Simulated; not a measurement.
# How far is this B3Ru2 from the hull?

Level of theory: DFT PBE, scalar-relativistic, plane waves, PAW. All cells share a 420 eV cutoff and Γ-centred k meshes spaced at most about 0.3 Å⁻¹ (about 0.25 or finer for metals, 2π included). No spin polarisation.

The zero of energy is the elements' standard structures at the same level; no fitted shifts are applied.

All energies are static (0 K, no zero-point motion).

The competitors are the elements and 4 reference phases of this chemical system (from databases or known types: B2Ru, B3Ru2, B3Ru7, B8Ru11), relaxed at the same level; other known phases may be missing.

The candidate was reached from: random cell.

```
CELL_PARAMETERS angstrom
-2.06638 2.06638 2.79640
2.06638 -2.06638 2.79640
2.06638 2.06638 -2.79640
ATOMIC_POSITIONS crystal
B 0.19284 0.19284 0.00000
B 0.80716 0.80716 0.00000
B 0.50000 0.50000 0.00000
Ru 0.50000 0.00000 0.50000
Ru 0.00000 0.50000 0.50000
```

Question: Is it stable, and against what?

Answer: Not the lowest form: another structure of the same formula lies lower. Its formation energy is 0.338 eV/atom. The lowest competing phase at this composition is this:

```
phase         space group  source  share of atoms  ΔE_f (eV/atom)
B3Ru2  P6_3/mmc (No. 194)     COD          1.0000          -0.330
```

The candidate lies 0.67 eV/atom above this phase. The candidate matches no cell in the subsets of the Crystallography Open Database and the Materials Project at hand. A phase this far over the hull is unlikely to be made. It holds B–B units of three or more atoms (shortest 1.72 Å).
